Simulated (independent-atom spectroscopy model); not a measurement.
X-ray reflectivity of CaF₂ / B₄C / SiO₂

Calculated: specular X-ray reflectivity by Parratt recursion with Névot-Croce roughness and Henke factors; no beam divergence or background; θ is the grazing angle of incidence, not 2θ. Photon energy 17479.3 eV; layers from the top.

| layer | density (g/cm³) | thickness (nm) | roughness of its top (nm) |
| --- | --- | --- | --- |
| CaF₂ | 3.05 | 5.18 | 0.1 |
| B₄C | 2.29 | 53.2 | 0.31 |
| SiO₂ | 2.2 | substrate | 0.74 |

(θ (°), log₁₀ R): (0.060, 0.00), (0.070, -0.01), (0.080, -0.01), (0.090, -0.01), (0.100, -0.39), (0.110, -0.66), (0.120, -0.82), (0.130, -1.03), (0.140, -1.14), (0.150, -1.27), (0.160, -1.39), (0.170, -1.48), (0.180, -1.59), (0.190, -1.69), (0.200, -1.77), (0.210, -1.87), (0.220, -1.97), (0.230, -2.04), (0.240, -2.14), (0.250, -2.24), (0.260, -2.32), (0.270, -2.41), (0.280, -2.52), (0.290, -2.60), (0.300, -2.69), (0.310, -2.81), (0.320, -2.90), (0.330, -2.98), (0.340, -3.10), (0.350, -3.20), (0.360, -3.28), (0.370, -3.37), (0.380, -3.47), (0.390, -3.53), (0.400, -3.59), (0.410, -3.66), (0.420, -3.69), (0.430, -3.70), (0.440, -3.73), (0.450, -3.74), (0.460, -3.72), (0.470, -3.73), (0.480, -3.74), (0.490, -3.72), (0.500, -3.72), (0.510, -3.73), (0.520, -3.73), (0.530, -3.73), (0.540, -3.75), (0.550, -3.77), (0.560, -3.78), (0.570, -3.79), (0.580, -3.82), (0.590, -3.85), (0.600, -3.87), (0.610, -3.91), (0.620, -3.95), (0.630, -3.98), (0.640, -4.02), (0.650, -4.07)

The reflectivity stays below one half from 0.1° on. Away from its ends the grid shows no minima deeper than 0.02 in log₁₀ R, and log₁₀ R is -4.1 at 0.65°. Above the critical angle this step would barely resolve the fastest fringes.
